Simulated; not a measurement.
Yb3SnO:
```xyz
5
Lattice="4.7589 0.0000 0.0000 0.0000 4.7589 0.0000 0.0000 0.0000 4.7589" Properties=species:S:1:pos:R:3 pbc="T T T"
Sn     0.0000     0.0000     0.0000
O      2.3795     2.3795     2.3795
Yb     0.0000     2.3795     2.3795
Yb     2.3795     0.0000     2.3795
Yb     2.3795     2.3795     0.0000
```

Relaxed with r²SCAN.

Question: Map the valence electron density (e/Å³), cut off at 2 on the plane through (0.000, 0.000, 0.000) spanned by u = [1, 0, 0] and v = [0, 1, 1] in lattice vectors, from the unnamed program at the r²SCAN level (PAW).

Answer: x is the fraction of u, y of v (the angle between them is 90°; rows are the nearest grid lines); atoms in the plane: Sn at (0.00, 0.00), O at (0.50, 0.50), Yb at (0.00, 0.50).
```
y \ x   0.000  0.0833  0.167  0.292  0.375  0.458  0.542  0.625  0.708  0.833  0.917   1.00
------  -----  ------  -----  -----  -----  -----  -----  -----  -----  -----  -----  -----
1.00     2.00    2.00   1.26  0.203  0.114  0.083  0.083  0.114  0.203   1.26   2.00   2.00
0.912    2.00    1.87  0.542  0.172  0.106  0.081  0.081  0.106  0.172  0.542   1.87   2.00
0.853   0.545   0.427  0.267  0.137  0.096  0.078  0.078  0.096  0.137  0.267  0.427  0.545
0.765   0.166   0.155  0.130  0.096  0.084  0.080  0.080  0.084  0.096  0.130  0.155  0.166
0.706   0.151   0.133  0.103  0.087  0.097  0.116  0.116  0.097  0.087  0.103  0.133  0.151
0.618    2.00    1.15  0.317  0.158  0.364  0.738  0.738  0.364  0.158  0.317   1.15   2.00
0.529    2.00    2.00   1.75  0.379   1.73   2.00   2.00   1.73  0.379   1.75   2.00   2.00
0.471    2.00    2.00   1.75  0.379   1.73   2.00   2.00   1.73  0.379   1.75   2.00   2.00
0.382    2.00    1.15  0.317  0.158  0.364  0.738  0.738  0.364  0.158  0.317   1.15   2.00
0.294   0.151   0.133  0.103  0.087  0.097  0.116  0.116  0.097  0.087  0.103  0.133  0.151
0.235   0.166   0.155  0.130  0.096  0.084  0.080  0.080  0.084  0.096  0.130  0.155  0.166
0.147   0.545   0.427  0.267  0.137  0.096  0.078  0.078  0.096  0.137  0.267  0.427  0.545
0.0882   2.00    1.87  0.542  0.172  0.106  0.081  0.081  0.106  0.172  0.542   1.87   2.00
0.000    2.00    2.00   1.26  0.203  0.114  0.083  0.083  0.114  0.203   1.26   2.00   2.00
```

The density is the valence pseudo-density with augmentation charge, so density and ELF within about 1 Å of a nucleus are not all-electron values.

Space group Pm-3m (anti-perovskite). The workflow started from an entry of the Crystallography Open Database (COD). Whether it is the stable phase at ambient conditions was not checked. The r²SCAN relaxation kept the symmetry of its start; whether a distortion lowers the energy is not shown. The workflow began spin-polarised and lost its moments. The 4f shell is in the valence. No Hubbard U is applied. Scalar-relativistic: spin–orbit coupling is off unless named, which matters more the heavier the elements.

Potentials: the later of the program's two PAW sets.
